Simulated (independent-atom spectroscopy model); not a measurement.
Calculated: angle-resolved photoelectron peak ratio of a uniform film on a substrate, with effective attenuation lengths from TPP-2M inelastic mean free paths (nominal band gaps) corrected for elastic scattering by the single-scattering albedo, Dirac-Hartree-Slater cross sections, magic-angle geometry in the dipole approximation. Angles are from the surface normal. Film InP (4.3 g/cm³) on Si (2.33 g/cm³), photon energy 1253.6 eV, peaks In 3d5/2 (film) and Si 2s (substrate).

Attenuation lengths: 1.69 nm for the film peak in the film, 2.19 nm for the substrate peak in the film and 2.33 nm in the substrate.

Question: The model is R = R∞·[1 − exp(−d/(L_f cos θ))]/exp(−d/(L_s cos θ)), with L_f and L_s the lengths of the film and substrate peaks in the film, and R∞ = 3.895 the ratio of the two bulk signals. How thick is the film?

```
emission angle (°)  film/substrate ratio
                 0                  6.27
                10                  6.41
                20                  6.86
                30                  7.73
                40                  9.33
                45                  10.6
                50                  12.4
                55                  15.2
```

Answer: d = 1.9 nm. At normal emission 1 − exp(−d/L_f) = 0.675 and exp(−d/L_s) = 0.419, which gives R ≈ 6.27.
